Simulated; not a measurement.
NbB2:
```
NbB2
1.0
    3.10781     0.00000     0.00000
   -1.55391     2.69145     0.00000
    0.00000     0.00000     3.32925
Nb B
1 2
Direct
  0.00000   0.00000   0.00000
  0.33333   0.66667   0.50000
  0.66667   0.33333   0.50000
```

Relaxed with PBE. Special points in fractions of this cell's reciprocal vectors: Γ (0.000, 0.000, 0.000); M (0.500, 0.000, 0.000); K (0.333, 0.333, 0.000); A (0.000, 0.000, 0.500); L (0.500, 0.000, 0.500); H (0.333, 0.333, 0.500).

List the band energies nearest the Fermi level at these points for plane-wave PAW PBE.

In eV from the Fermi level; about four levels below and three above (degenerate sets whole), none deeper than 8.9 eV; points with the same levels are listed once.

| k | below | above |
|---|---|---|
| Γ | -4.28 -4.28 -4.24 -3.18 | 1.23 1.23 3.06 3.06 |
| M | -5.18 -4.41 -4.23 | 0.32 1.70 2.53 |
| K | -8.44 -3.75 -3.75 | 0.03 0.03 1.08 |
| A | -1.73 -1.73 -1.16 -1.16 | 0.60 4.26 7.19 |
| L | -8.18 -6.20 -5.75 -3.42 | 2.09 2.90 3.50 |
| H | -6.17 -4.30 -4.30 | 2.18 4.51 4.51 |

Space group P6/mmm. The first step of the workflow began from a Materials Project structure, measured or hypothetical; the Crystallography Open Database files this formula in space group No. 191, but the cells were not matched. Its standing as an ambient phase is unchecked. The PBE relaxation kept the symmetry of its start; its stability against distortions is not shown here. No spin polarisation was allowed. Scalar-relativistic: spin–orbit coupling is off unless named, which matters more the heavier the elements.

Potentials: the later of the program's two PAW sets.
